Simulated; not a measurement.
AlB2-type RaAu2

Computed with an electronic-structure code (plane waves, PAW, 600 eV cutoff): PBEsol, scalar-relativistic, no spin polarisation, Γ-centred 8×8×8 mesh, 0.05 eV Gaussian smearing; PAW files: the program's generated set soft_2.

```
Ra Au
1.0
     4.81797    0.00000    0.00000
    -2.40898    4.17248    0.00000
     0.00000    0.00000    4.28590
Ra Au
1 2
Direct
  0.00000 0.00000 0.00000
  0.33333 0.66667 0.50000
  0.66667 0.33333 0.50000
```

The cell came from substitution into a structure type; no database entry of this phase was matched, which doesn't show that none exists.

Path: Γ–M–K–Γ–A–L–H–A | L–M | H–K, with Γ = (0.000, 0.000, 0.000), M = (0.500, 0.000, 0.000), K = (0.333, 0.333, 0.000), A = (0.000, 0.000, 0.500), L = (0.500, 0.000, 0.500), H = (0.333, 0.333, 0.500) in reciprocal vectors of the calculation's cell.

Task: Is it a metal or an insulator, and if it has a gap, where are the band edges on this path?

Result: A metal: bands cross the Fermi level.

Bands as a text map, energy in eV from the Fermi level (dashes), each leg drawn with the same width:
```
  2.86 |  *       ***  **  *   **                       *                  
  2.57 |*  ** *****     ***  **   *  **                **        **     *  
  2.29 |   ***  *         *      *    *                *       **          
  2.00 |***   **           ****        *                     ******    *   
  1.71 |    **                  *      ** ****   **   *   ***   *  *  *    
  1.43 |  **    *          *   *      *  *    ***  ***       *      *      
  1.14 |**       *        * ***         *      ***  *  *       *    **     
  0.86 | *               *  *   *             * ****        * *    * *     
  0.57 |          *                    * *   ***    *        *             
  0.29 |  *                *              ****            ***         *    
  0.00 |-----------*----*----------------*-*---------**---**---------------
 -0.29 |   *              *      *      *                              *   
 -0.57 |            *                                 *                    
 -0.86 |    *          * *             * *           *                  *  
 -1.14 |     *       *            *                                      * 
 -1.43 |              * *             *   **           *  **              *
 -1.71 |      ***      *           *        *       *       *    **        
 -2.00 |         ******              *       *          *    ****         *
 -2.29 |             **             *     **********     *****     ********
 -2.57 |           **  *                 *     **             *       *    
 -2.86 |       *****   **               *  ***********    ************     
 -3.14 |     *************          ** * **   ********* **    *************
 -3.43 |***** ****      * ************************************  ****       
 -3.71 |*********       *********  *  ************ *****  ********* ***    
 -4.00 |*************  * ******       **        ****** *      ***********  
 -4.29 |      ***********      ****  *        **    *   *       ***    ****
 -4.57 |******      ******************  ******       ** *********        **
 -4.86 |  **********     ***   ****************      ******** *****   ***  
        Γ      M      K      Γ      A      L      H      AL       MH      K
```

No spin–orbit coupling, a notable omission for heavy elements.

The PBEsol single point behind this (3 atoms in its input) took 12 s of wall time on 4 threads (processor not recorded). The program was a development build.
